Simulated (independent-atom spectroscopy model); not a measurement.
## X-ray reflectivity of HfN / GaP / NbN / Si

Model calculation of the specular X-ray reflectivity by Parratt recursion with Névot-Croce roughness and Henke factors; no beam divergence or background; θ is the grazing angle of incidence, not 2θ. Photon energy 17479.3 eV; layers from the top.

| layer | density (g/cm³) | thickness (nm) | roughness of its top (nm) |
| --- | --- | --- | --- |
| HfN | 12.15 | 5.79 | 0.51 |
| GaP | 3.65 | 12.7 | 0.66 |
| NbN | 7.81 | 2.49 | 0.83 |
| Si | 2.33 | substrate | 0.34 |

(θ (°), log₁₀ R): (0.070, -0.03), (0.090, -0.04), (0.110, -0.05), (0.130, -0.09), (0.150, -0.24), (0.170, -0.25), (0.190, -0.27), (0.210, -0.43), (0.230, -0.74), (0.250, -0.83), (0.270, -0.80), (0.290, -0.96), (0.310, -1.38), (0.330, -2.14), (0.350, -2.05), (0.370, -1.92), (0.390, -2.24), (0.410, -3.42), (0.430, -2.76), (0.450, -2.34), (0.470, -2.42), (0.490, -2.91), (0.510, -3.17), (0.530, -2.64), (0.550, -2.47), (0.570, -2.61), (0.590, -3.03), (0.610, -3.55), (0.630, -3.27), (0.650, -3.14), (0.670, -3.35), (0.690, -4.07), (0.710, -4.82), (0.730, -3.92), (0.750, -3.88), (0.770, -4.41), (0.790, -4.89), (0.810, -4.03), (0.830, -3.81), (0.850, -3.95), (0.870, -4.45), (0.890, -4.71), (0.910, -4.21), (0.930, -4.07), (0.950, -4.27), (0.970, -4.94), (0.990, -5.63), (1.010, -4.74), (1.030, -4.61), (1.050, -4.91)

The reflectivity stays below one half from 0.21° on. Away from its ends the grid shows 9 minima deeper than 0.02 in log₁₀ R, and log₁₀ R is -4.9 at 1.05°.
